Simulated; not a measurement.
Li2O:
```
CELL_PARAMETERS angstrom
      0.00000     2.31287     2.31287
      2.31287     0.00000     2.31287
      2.31287     2.31287     0.00000
ATOMIC_POSITIONS crystal
  O  0.00000 0.00000 0.00000
  Li 0.75000 0.75000 0.75000
  Li 0.25000 0.25000 0.25000
```

Cartesian axes are those of the cell as given.

### Question
Give the high-frequency dielectric tensor and the Born effective charge tensors of the independent atoms from DFPT, DFT-PBE with PAW potentials.

### Answer

ε∞:
```
2.92  0.00  0.00
0.00  2.92  0.00
0.00  0.00  2.92
```
Z* of atom 1 (O), rows: field, columns: displacement, in e:
```
-1.81   0.00   0.00
 0.00  -1.81   0.00
 0.00   0.00  -1.81
```
Z* of atom 2 (Li), rows: field, columns: displacement, in e:
```
0.91  0.00  0.00
0.00  0.91  0.00
0.00  0.00  0.91
```

Static charges for comparison (Bader): O1 -1.71, Li2 +0.86 e. Born charges measure polarisation by displacement and can exceed these by far.

Space group Fm-3m (anti-fluorite). Symmetry was held in the PBE relaxation; phonons on a q-mesh show no instability. The volume moved by -18 % from the start of the relaxation. The volume fell by over 15 % from the filed cell, which may lack light atoms or belong to other conditions.

Potentials: the later of the program's two PAW sets.
